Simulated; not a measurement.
## ThP under compression and expansion

```cif
data_structure
_symmetry_space_group_name_H-M 'Fm-3m'
_symmetry_Int_Tables_number 225
_cell_length_a 5.8674
_cell_length_b 5.8674
_cell_length_c 5.8674
_cell_angle_alpha 90.000
_cell_angle_beta 90.000
_cell_angle_gamma 90.000
_cell_volume 202.00
loop_
_atom_site_label
_atom_site_type_symbol
_atom_site_symmetry_multiplicity
_atom_site_Wyckoff_symbol
_atom_site_fract_x
_atom_site_fract_y
_atom_site_fract_z
_atom_site_occupancy
Th1 Th 4 b 0.50000 0.00000 0.00000 1
P1 P 4 a 0.00000 0.00000 0.00000 1
```

The runs use the primitive cell with vectors (0.000, 2.934, 2.934), (2.934, 0.000, 2.934), (2.934, 2.934, 0.000) Å, to which the k mesh refers.

The cell is the one relaxed in the Materials Project (mp-931), not relaxed further here; entries there can be hypothetical.

Spin–orbit coupling is left out, though it moves levels of the heavy atoms by tenths of an eV or more.

Methods: DFT, PBEsol, all-electron LAPW, scalar-relativistic; DFT, PBEsol, PAW with the program's default frozen-core files, scalar-relativistic.

For LAPW: a Γ-centred 11×11×11 k mesh, Fermi–Dirac smearing of 0.08 eV, basis error target 0.5 meV/atom, no spin polarisation. PAW takes a cutoff of 420 eV at this cell (files made with PBE, cores remade for this functional). The runs share mesh, smearing and spin set-up. Plane-wave (PAW) pressures include the program's estimate of the Pulay term.

The cell above is scaled evenly, with fractional coordinates and shape held.

```json
{"V/V(cell)": "0.9600", "V (Å³/atom)": "24.240", "P, LAPW (GPa)": "0.93", "P, PAW (GPa)": "0.88", "free energy over the lowest listed, PAW (meV/atom)": "0.0"}
{"V/V(cell)": "0.9800", "V (Å³/atom)": "24.745", "P, LAPW (GPa)": "-1.53", "P, PAW (GPa)": "-1.58", "free energy over the lowest listed, PAW (meV/atom)": "1.2"}
{"V/V(cell)": "1.0000", "V (Å³/atom)": "25.250", "P, LAPW (GPa)": "-3.73", "P, PAW (GPa)": "-3.79", "free energy over the lowest listed, PAW (meV/atom)": "9.7"}
{"V/V(cell)": "1.0200", "V (Å³/atom)": "25.755", "P, LAPW (GPa)": "-5.71", "P, PAW (GPa)": "-5.76", "free energy over the lowest listed, PAW (meV/atom)": "24.8"}
{"V/V(cell)": "1.0400", "V (Å³/atom)": "26.260", "P, LAPW (GPa)": "-7.49", "P, PAW (GPa)": "-7.53", "free energy over the lowest listed, PAW (meV/atom)": "45.8"}
```

Task: What do Birch–Murnaghan fits to the pressures give?

Result: LAPW: V0 = 24.42 Å³/atom, B0 = 121 GPa, B0′ = 4.3; PAW: V0 = 24.41 Å³/atom, B0 = 121 GPa, B0′ = 4.3.

PAW's V0 lies -0.04 % from the all-electron value and its B0 0.1 %. Symmetry fixes shape and coordinates here, so this is the relaxed modulus.

Run times: 10 timed runs behind this (inputs of 2 atoms) took 3.4 to 17 s of wall time each (median 8 s), on one thread (processor not recorded). The program was a development build.
